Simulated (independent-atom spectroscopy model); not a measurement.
**Simulated characterisation of ZrSe₃**

Density 5.702 g/cm³ (from a cell in the Crystallography Open Database); formula mass 328 g/mol; mass fractions Zr 27.8 %, Se 72.2 %.

**Electron backscattering and penetration.** Monte Carlo simulation with 6000 electron tracks, free-atom Dirac elastic cross sections and the Joy-Luo stopping power; no straggling, secondaries or channelling.

Beam tilt 0° from the normal.

```csv
beam (keV),backscatter coefficient,mean exit energy / beam energy,depth holding 99 % of tracks (nm),median deposition depth (nm),radius holding 90 % of exits (nm)
2,0.34,0.70,50,15,24
5,0.33,0.70,180,56,97
7,0.34,0.71,310,94,160
```

**Microprobe k-ratios.** Simulated microprobe data: single-scattering Monte Carlo (8000 tracks, Dirac elastic cross sections, Joy-Luo stopping), k-ratios against notional pure-element standards, absorption on the way out, no fluorescence or Coster-Kronig feeding. H to Be give no line.

Beam 5 keV at normal incidence, take-off angle 40°.

| line | mass share (%) | k-ratio | k / mass fraction | escaping fraction | mean depth (nm) |
| --- | --- | --- | --- | --- | --- |
| Zr Lα | 27.8 | 0.261 | 0.94 | 0.92 | 42 |
| Se Lα | 72.2 | 0.717 | 0.99 | 0.95 | 48 |

Of two timed runs behind this (inputs of 8 atoms), the shorter took 0.2 s of wall time and the longer 0.58 s, on one thread of Intel Xeon at 2.6 GHz (Ice Lake). The hosts were shared with other jobs.
